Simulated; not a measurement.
# Computed properties of CoLi₅Nb₅O₁₈Ti

CoLi5Nb5O18Ti:
```
CELL_PARAMETERS angstrom
      5.16960     0.00000     0.00000
     -2.58480     4.47700     0.00000
      0.00000     0.00000    13.99045
ATOMIC_POSITIONS crystal
  Co 0.00000 0.00000 0.20863
  Li 0.66667 0.33333 0.04465
  Li 0.66667 0.33333 0.55870
  Li 0.33333 0.66667 0.38989
  Li 0.33333 0.66667 0.88964
  Li 0.00000 0.00000 0.72397
  Nb 0.33333 0.66667 0.16418
  Nb 0.66667 0.33333 0.33860
  Nb 0.00000 0.00000 0.50398
  Nb 0.33333 0.66667 0.67013
  Nb 0.66667 0.33333 0.83651
  O  0.03326 0.71336 0.10515
  O  0.68009 0.96674 0.10515
  O  0.00591 0.36745 0.27018
  O  0.28664 0.31991 0.10515
  O  0.36155 0.99409 0.27018
  O  0.63255 0.63845 0.27018
  O  0.70416 0.04591 0.43585
  O  0.34175 0.29584 0.43585
  O  0.67499 0.71348 0.60191
  O  0.95409 0.65825 0.43585
  O  0.03849 0.32501 0.60191
  O  0.28652 0.96151 0.60191
  O  0.37234 0.38035 0.76801
  O  0.00802 0.62766 0.76801
  O  0.34041 0.04789 0.93493
  O  0.61965 0.99198 0.76801
  O  0.70748 0.65959 0.93493
  O  0.95211 0.29252 0.93493
  Ti 0.00000 0.00000 0.99105
```
The run is spin-polarised; directions of the spins, atom by atom: ↑ 0 0 0 0 0 0 0 0 0 0 0 0 0 0 0 0 0 0 0 0 0 0 0 0 0 0 0 0 0.

Space group P3 (No. 143); conventional cell a = b = 5.1696 Å, c = 13.9905 Å, α = β = 90.00°, γ = 120.00°.

Method: PBE (plane waves, PAW). Structure relaxed to zero pressure with the same functional. Other levels are named where they apply.

Cell and energy:

- Volume per atom = 10.79 Å³
- Density = 4.58 g/cm³
- Formation energy from the elements (no fitted shifts) = -2.46 eV/atom

Electronic structure:

- Band gap = 0.56 eV (indirect)
- Valence-band maximum = at L
- Conduction-band minimum = on the K–H2 line, 21 % of the way from K (k = 0.333, 0.333, -0.104 in fractions of the reciprocal vectors) (2 equivalent valleys)
- Smallest direct gap on the standard path = 0.60 eV
- Electron effective mass = 5.2, 5.2, 29 mₑ (principal values)

Magnetism:

Magnetic order: ferromagnetic
Net moment: 0.10 μB per atom

Charges:

- Bader charges = Co +1.31, Li +0.90, Nb +2.70 to +2.77, O -1.22 to -1.18, Ti +2.22 e

The start of the workflow was typed in or built on a structure type; neither database checked (COD, Materials Project) lists it. Whether it is the stable phase at ambient conditions was not checked. The PBE relaxation kept the symmetry of its start; its stability against distortions is not shown here. Spin order of the final state: ferromagnetic, the only order run, not a proven ground state. No Hubbard U is applied. The references are the lowest solids computed at this level, not always the standard phases (solids in place of the gases). Spin–orbit coupling is left out wherever it is not named.

Potentials: the later of the program's two PAW sets.
